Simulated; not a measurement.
Problem. Monolayer Sc2F2N (M2XT2 MXene (hcp sites)-type, P-3m1 in the vacuum cell, 5 atoms) is relaxed with r²SCAN+D4 (plane waves, PAW). What in-plane lattice and thickness result?

Solution. a = 3.106 Å; 5.09 Å between the outermost nuclei.

Electronic character: metallic. Work function: 4.84 eV. Magnetic order: ferromagnetic. Net moment: 0.08 μB per atom. Bader charges: F -0.80, Sc +1.79, N -1.96 e.

The layer was typed in or built on a layer type; whether it exists free-standing was not checked. Symmetry was held in the r²SCAN+D4 relaxation; whether a distortion lowers the energy is not shown. The final state is ferromagnetic, the only order run, not a proven ground state. Other orbital occupations within this spin state were not tried. No Hubbard U is applied.

Potentials: the later of the program's two PAW sets.
